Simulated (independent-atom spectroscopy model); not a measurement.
## Nb₄Si₇Ni₄: X-ray fluorescence

Material: Nb₄Si₇Ni₄, density 6.636 g/cm³ (from a DFT-relaxed cell). Calculated with the Sherman equation for a thick sample under monochromatic light: primary fluorescence only, ideal detector. Only a fixed set of main lines is modelled (Kα, Kβ; from Sc Lℓ, Lη, Lα, Lβ1-4,6,15, Lγ1-3; from Gd Mα and Mβ, which are rough), and Siegbahn partners within 80 eV are merged at their weighted mean. Lines under 1 keV or 0.3 % are left out.

Conditions: 17.479 keV photons, incidence 45°, take-off 45° from the surface.

| energy (keV) | assignment | relative intensity | depth (μm) |
| --- | --- | --- | --- |
| 7.472 | Ni Kα1,2 | 100.0 | 7.5 |
| 8.265 | Ni Kβ1,3 | 17.0 | 9.4 |

The depth is the 1/e sampling depth of each line in this geometry.

No peak is listed for Nb, Si: its lines are not excited, lie outside the range or fall under the cut.
